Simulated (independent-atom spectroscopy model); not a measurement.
X-ray optical constants of YbAl₂Si₂

Material: YbAl₂Si₂, density 4.474 g/cm³ (from a DFT-relaxed cell). Computed refractive index n = 1 − δ + iβ (Henke tables, independent atoms, no near-edge structure). The attenuation length counts photoabsorption alone, and no critical angle is given where β exceeds 0.3 δ.

| hν (eV) | δ | β | attenuation length (μm) | critical angle (°) |
| --- | --- | --- | --- | --- |
| 91.84 | 6.008e-03 | 1.882e-02 | 0.0571 | – |
| 179 | 9.392e-03 | 1.149e-02 | 0.0480 | – |
| 277 | 5.841e-03 | 3.999e-03 | 0.0891 | – |
| 1290 | 3.339e-04 | 4.981e-05 | 1.54 | 1.48 |
| 2293.2 | 1.363e-04 | 4.946e-05 | 0.870 | – |
| 8047.8 | 1.191e-05 | 5.925e-07 | 20.7 | 0.280 |
| 17479.3 | 2.664e-06 | 1.293e-07 | 43.6 | 0.132 |
| 21200 | 1.811e-06 | 6.338e-08 | 73.4 | 0.109 |
| 21500 | 1.761e-06 | 6.016e-08 | 76.3 | 0.108 |
| 22162.9 | 1.657e-06 | 5.374e-08 | 82.8 | 0.104 |

The total electron density is 1.18 per Å³.
